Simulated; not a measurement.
According to DFT-r²SCAN with PAW potentials, HfS$_{3}$ in the monoclinic phase (P2_1/m; Hf on 2e, S on 2e, S on 2e, S on 2e) relaxes to a = 5.142 Å, b = 3.609 Å, c = 9.224 Å, β = 97.4°. Against the elements it lies at -1.37 eV/atom, with no fitted shifts.

It is gapped at this level: 1.48 eV (indirect).

The workflow started from a Materials Project entry (that database holds measured and hypothetical structures alike); the Crystallography Open Database copy checked does not list it. Whether it is the stable phase at ambient conditions was not checked. The r²SCAN relaxation kept the symmetry of its start; its stability against distortions is not shown here. The run is not spin-polarised. A crystal of weakly bound layers computed without a dispersion correction: the cell and the soft elastic constants depend strongly on that. The references are the lowest solids computed at this level, not always the standard phases. Scalar-relativistic: spin–orbit coupling is off unless named, which matters more the heavier the elements.

Potentials: the earlier of the program's two PAW sets. The files were generated under PBE; for other functionals the program regenerates the frozen cores, and for LDA and PBEsol the local potential too.
